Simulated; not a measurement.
All numbers below come from an electronic-structure code, DFT PBE, scalar-relativistic, plane waves, PAW. Settings: cutoff 420 eV, Γ-centred meshes spaced at most about 0.3 Å⁻¹ (2π included), Gaussian smearing. No spin polarisation.

The zero of energy is the elements' standard structures at the same level (N₂ as a molecule); no fitted shifts are applied.

All energies are static (0 K, no zero-point motion). Kohn–Sham gaps at this level usually fall short of measured ones.

The competitors are the elements and 1 reference phase of this chemical system (from databases or known types: GaN), relaxed at the same level; other known phases may be missing.

**Question.** Find a crystal containing Ga and N that lies within 0.1 eV/atom of the hull of database phases or under it, with a gap near 1.6 eV.

**Answer.** GaN, space group P6_3mc (No. 186), at -0.439 eV/atom against the elements, with a gap of 1.59 eV on its mesh. Around Ga on its first site lie 4 N at 1.97 Å; around Ga on its second site lie 4 N at 1.97 Å; Ga on its third site is surrounded by 4 N at 1.97 Å; around N on its first site lie 4 Ga at 1.97 Å; 2 more sites not described.

```xyz
12
Lattice="3.2168 0.0000 0.0000 -1.6084 2.7859 0.0000 0.0000 0.0000 15.7475" Properties=species:S:1:pos:R:3 pbc="T T T"
Ga    0.0000    0.0000    2.9531
Ga    0.0000    0.0000   10.8269
Ga    0.0000    1.8572    8.1999
Ga    1.6084    0.9286    0.3262
Ga    0.0000    1.8572   13.4481
Ga    1.6084    0.9286    5.5744
N     0.0000    0.0000    4.9234
N     0.0000    0.0000   12.7972
N     0.0000    1.8572   15.4201
N     1.6084    0.9286    7.5464
N     0.0000    1.8572   10.1716
N     1.6084    0.9286    2.2978
```

The lowest competing phase:

```
phase       space group             source  share of atoms  ΔE_f (eV/atom)
  GaN  P6_3mc (No. 186)  Materials Project          1.0000          -0.443
```

The candidate lies level with it within the noise. The candidate matches no cell in the subsets of the Crystallography Open Database and the Materials Project at hand. Checks: no imaginary mode at Γ (other wave vectors untested). Other answers may fit too; this one was computed.
